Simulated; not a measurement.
P:
```
P
1.0
    0.00000     2.69058     2.69058
    2.69058     0.00000     2.69058
    2.69058     2.69058     0.00000
P
2
Direct
  0.00000   0.00000   0.00000
  0.25000   0.25000   0.25000
```

Relaxed with PBEsol. Special points in fractions of this cell's reciprocal vectors: Γ (0.000, 0.000, 0.000); X (0.500, 0.000, 0.500); U (0.625, 0.250, 0.625); K (0.375, 0.375, 0.750); L (0.500, 0.500, 0.500); W (0.500, 0.250, 0.750).

Problem. List the band energies nearest the Fermi level at these points for PBEsol (plane waves, PAW).

Solution. In eV from the Fermi level; about four levels below and three above (degenerate sets whole), none deeper than 8.9 eV; … stands for higher levels left out; points with the same levels are listed once.

| k | below | above |
|---|---|---|
| Γ | -3.09 -0.12 -0.12 -0.12 | 5.80 … |
| X | -5.76 -5.76 -1.47 -1.47 | 5.98 5.98 8.76 8.76 |
| U | -6.79 -5.39 -1.13 | 1.53 4.30 4.32 |
| L | -4.39 -4.39 -2.45 | 1.12 1.12 5.75 |
| W | -6.41 -6.41 | 1.57 1.57 2.27 2.27 |

Space group Fd-3m (diamond). The start of the workflow was typed in or built on a structure type; neither database checked (COD, Materials Project) lists it. It is not the phase usual at ambient conditions (space group No. 64). The cell was relaxed with PBEsol under the symmetry of its start. At this level the phase is mechanically unstable.

Potentials: the earlier of the program's two PAW sets. The files were generated under PBE; for other functionals the program regenerates the frozen cores, and for LDA and PBEsol the local potential too.
